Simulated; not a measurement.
Input:

Input:
```yaml
crystal:
  lattice:
    - [3.5656111969, 0.0, 0.0]
    - [-1.7828055985, 3.0879098765, 0.0]
    - [0.0, 0.0, 39.0]
  periodic: [true, true, false]
  atoms:
    - { symbol: Te, position: [0.3333333333, 0.6666666667, 0.4167684677] }
    - { symbol: Hf, position: [0.6666666667, 0.3333333333, 0.4703463932] }
    - { symbol: N, position: [0.0, 0.0, 0.5] }
    - { symbol: Hf, position: [0.3333333333, 0.6666666667, 0.5296536068] }
    - { symbol: Te, position: [0.6666666667, 0.3333333333, 0.5832315323] }
kpoints:
  mp_grid: { grid: [24, 24, 1] }
basis: { xc_grid: 2 }
hamiltonian:
  xc: pbe
  pseudopotentials: { kind: paw }
scf:
  occupations: { method: gaussian, width: 0.05 }
relax:
  f_tol: 0.005
  max_steps: 150
output:
  eigenvalues: true
  stress: true
  write_potential: true
  volumetric_format: []
```

Output (shortened):

```
WARN output.stress: scf.convergence.dr2_threshold = 2.5e-8 eV (the default of a walk held to its f_tol) is looser than the 5e-10 eV advised for a printed …
Pseudopotential: Te, paw, valence charge 16
Pseudopotential: Hf, paw, valence charge 26
Pseudopotential: N, paw, valence charge 5
Functional definition: PBE
Crystal: 5 atoms, lattice volume = 429.401 Å³
Basis set: ecut = 420 eV, 8261 PW (Γ), exchange–correlation on 48×48×540 points (8 copies of the dense FFT grid, shifted against one another)
Bands: 54, of which v1, the nominal top of the filled ones, is band 45 counted from 1 (44 counted from 0)
Symmetry: 12 space group operations
Space group: P-3m1 (ITA 164), of the structure as read, at distance tolerance 7.5e-5 Å
k-points: 61 of 576
SCF 1 converged in 9 iterations: F = -45791.544810 eV  dr2 = 3.74e-9
relax step   1: F+E_penalty+E_count = -45791.54481040 eV  Δ(F+E_penalty+E_count) = +0.000e0 eV  max|allowed force component| = 2.891e-1 eV/Å  Δτ_max = 0.0000 Å  (9 SCF iters, dr2 threshold 6.25e-7 eV, accepted)
Crystal: 5 atoms, lattice volume = 429.401 Å³
SCF 2 converged in 8 iterations: F = -45791.499780 eV  dr2 = 4.11e-8
relax step   2: F+E_penalty+E_count = -45791.49977951 eV  Δ(F+E_penalty+E_count) = +4.503e-2 eV  max|allowed force component| = 5.297e-1 eV/Å  Δτ_max = 0.1391 Å  (8 SCF iters, dr2 threshold 5.22e-6 eV, rejected (line search))
Crystal: 5 atoms, lattice volume = 429.401 Å³
SCF 3 converged in 9 iterations: F = -45791.557109 eV  dr2 = 2.02e-9
relax step   3: F+E_penalty+E_count = -45791.55710925 eV  Δ(F+E_penalty+E_count) = -1.230e-2 eV  max|allowed force component| = 3.263e-2 eV/Å  Δτ_max = 0.0455 Å  (9 SCF iters, accepted)
Crystal: 5 atoms, lattice volume = 429.401 Å³
SCF 4 converged in 4 iterations: F = -45791.557168 eV  dr2 = 2.19e-8
relax step   4: F+E_penalty+E_count = -45791.55716792 eV  Δ(F+E_penalty+E_count) = -5.867e-5 eV  max|allowed force component| = 1.439e-2 eV/Å  Δτ_max = 0.0014 Å  (4 SCF iters, accepted)
Crystal: 5 atoms, lattice volume = 429.401 Å³
SCF 5 converged in 5 iterations: F = -45791.557181 eV  dr2 = 4.63e-9
relax step   5: F+E_penalty+E_count = -45791.55718105 eV  Δ(F+E_penalty+E_count) = -1.313e-5 eV  max|allowed force component| = 5.486e-4 eV/Å  Δτ_max = 0.0010 Å  (5 SCF iters, accepted)
WARN: The output density's exchange-correlation potential varies sharply where the density is thin …
SCF converged after 5 iterations
Stability not checked: this state was not tested for a lower state beside it, because too few of the mixer's solves of this state at the end of the SCF gave a …
Free energy (F): -45791.557181 eV
Harris-Foulkes:  -45791.557181 eV  (|F-HF|=2.78e-9)
Internal energy: -45791.553239 eV  (E = F + TS)
E sigma→0 (E₀):  -45791.555210 eV
Entropy (-TS):   -0.003942 eV (-0.788 meV/atom)
Fermi energy:    -4.677566 eV
--- Per-component energies (eV) ---
  E_band       = -2240.863795
  E_kinetic    = 1334.384066
  E_local      = -486141.429290  (includes V_loc(G=0)·N_el)
  E_nonlocal   = -3064.218272
  E_hartree    = 242187.232627
  E_xc         = -908.353471
  E_vxc        = -816.888351  (∫ρ·V_xc dr)
  E_paw        = -23304.487374  (= ΣΔE_a)
  E_vpaw       = 2072.844808  (= ΣTr[D̂ρ^β])
  E_aug_tail   = -0.000314  (compensation charges beyond the density's cutoff)
  E_ewald      = 224105.318788
  E_smearing   = -0.003942  (= −TS)
  E_closure    = 0.000000  (closes the sum)
  Σ components = -45791.557181   (vs F -45791.557181, Δ=0.00e0)
--- Forces (eV/Å), atoms counted from 1 ---
  atom   1  Te     0.00000000     0.00000000     0.00025111
  atom   2  Hf     0.00000000     0.00000000     0.00054860
  atom   3  N      0.00000000     0.00000000     0.00000000
  atom   4  Hf     0.00000000     0.00000000    -0.00054860
  atom   5  Te     0.00000000     0.00000000    -0.00025111
  max |Σ_I F_I| component: 1.79e-17 eV/Å
--- 2D stress c σ (N/m, compression-positive) ---
       -3.677469       0.000000       0.000000
        0.000000      -3.677469       0.000000
        0.000000       0.000000       0.000000
  P = ½ c Tr σ = -3.6775 N/m
--- Band table (eV; the first three rows and the last of 61) ---
  k-point 0: bands = ["-66.9870", "-66.9420", "-41.1134", "-41.1134", "-41.1134", "-41.1134", "-41.0716", "-41.0716", "-41.0716", "-41.0716", "-41.0601", "-41.0601", "-35.9095", "-35.6212", "-35.6212", "-35.5142", "-35.5142", "-35.4498", "-19.9752", …
  k-point 1: bands = ["-66.9867", "-66.9420", "-41.1134", "-41.1134", "-41.1131", "-41.1131", "-41.0718", "-41.0717", "-41.0717", "-41.0716", "-41.0599", "-41.0599", "-35.9084", "-35.6276", "-35.6231", "-35.5169", "-35.5141", "-35.4482", "-19.9638", …
  k-point 2: bands = ["-66.9857", "-66.9421", "-41.1134", "-41.1134", "-41.1122", "-41.1122", "-41.0721", "-41.0721", "-41.0718", "-41.0717", "-41.0595", "-41.0595", "-35.9054", "-35.6453", "-35.6285", "-35.5246", "-35.5139", "-35.4444", "-19.9307", …
  k-point 60: bands = ["-66.9550", "-66.9550", "-41.1050", "-41.1050", "-41.1030", "-41.1030", "-41.0771", "-41.0770", "-41.0765", "-41.0765", "-41.0502", "-41.0502", "-35.8643", "-35.8471", "-35.8471", "-35.6063", "-35.4954", "-35.4954", "-19.3825", …
  ° read free of the cell's end (the report's vacuum.weakly_bound_levels)
--- Relaxed structure (5 steps of the walk, 4 accepted, 0 SCFs on fresh bases) ---
  F+E_penalty+E_count = -45791.55718105 eV   max|allowed force component| = 5.486e-4 eV/Å
  cell:  # Å, volume = 429.4012 Å³
    - [3.565611196880579, 2.886750400773641e-11, 0.0]
    - [-1.7828055984652895, 3.087909876502385, 0.0]
    - [0.0, 0.0, 39.0]
  atoms:
    - { symbol: Te, position: [0.33333333333333337, 0.6666666666666666, 0.4179142409642599] }
    - { symbol: Hf, position: [0.6666666666666666, 0.3333333333333333, 0.4705706435324298] }
    - { symbol: N, position: [0.0, 0.0, 0.5] }
    - { symbol: Hf, position: [0.33333333333333337, 0.6666666666666666, 0.5294293564675702] }
    - { symbol: Te, position: [0.6666666666666666, 0.3333333333333333, 0.5820857590357401] }
```

Cost: very roughly 10 core-minutes on shared cores.

This run is a variant of the relaxed cell: strain +2 % along x, +2 % along y, atoms relaxed.

The layer was typed in or built on a layer type; whether it exists free-standing was not checked. The strained cell keeps its size and symmetry.

Potentials: the later of the program's two PAW sets.

The program is a plane-wave DFT code.
